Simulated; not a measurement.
Here is the system:

ZrSi:
```
ZrSi
1.0
    1.88637    -4.97995     0.00000
    1.88637     4.97995     0.00000
    0.00000     0.00000     3.76955
Zr Si
2 2
Cartesian
  1.88637  -1.44564   2.82716
  1.88637   1.44564   0.94239
  1.88637  -4.19713   2.82716
  1.88637   4.19713   0.94239
```

This is the PBE-relaxed structure.

Q: All from plane-wave PAW PBE, unless another level is named. Estimate the electronic character.

A: metallic (no gap).

Q: Predict the formation energy from the elements (no fitted shifts).

A: -0.95 eV/atom.

Q: And the density of states at the Fermi level?

A: 0.26 states/eV per atom (mean over ±0.08 eV).

Space group Cmcm. The workflow started from a Materials Project entry (that database holds measured and hypothetical structures alike); the Crystallography Open Database files this formula in space group No. 63, but the cells were not matched. Its standing as an ambient phase is unchecked. The cell was relaxed with PBE under the symmetry of its start; its stability against distortions is not shown here. No spin polarisation was allowed. The references are the lowest solids computed at this level, not always the standard phases. Scalar-relativistic: spin–orbit coupling is off unless named, which matters more the heavier the elements.

Potentials: the later of the program's two PAW sets.
